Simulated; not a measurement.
MoS$_{2}$ in space group R3m (No. 160; Mo on 3a, S on 3a, S on 3a) under volume change, DFT-PBE+D3(BJ) with PAW potentials, shape and atoms relaxed at each volume.

| V (Å³/atom) | E − E(relaxed) (meV/atom) | P (GPa) | gap on the k-mesh (eV) |
|---|---|---|---|
| 15.666 | 28.6 | 6.95 | 0.37 |
| 16.182 | 11.3 | 3.93 | 0.52 |
| 16.698 | 2.5 | 1.65 | 0.65 |
| 17.215 | 0.0 | 0.00 | 0.79 |
| 17.731 | 2.0 | -1.17 | 0.92 |
| 18.248 | 6.9 | -1.84 | 1.05 |
| 18.764 | 13.5 | -2.30 | 1.17 |

What does a third-order Birch–Murnaghan fit give for V₀, B₀ and B′?

V₀ = 17.22 Å³/atom, B₀ = 45.3 GPa, B′ = 11.1.

How does the gap respond to pressure near equilibrium?

dE_g/d ln V ≈ 4.4 eV, so dE_g/dP = −(dE_g/d ln V)/B₀ ≈ -98 meV/GPa (for the gap sampled on this mesh).

Symmetry was held in the PBE+D3(BJ) relaxation. The run is not spin-polarised. Scalar-relativistic: spin–orbit coupling is off unless named, which matters more the heavier the elements.

Potentials: the later of the program's two PAW sets.
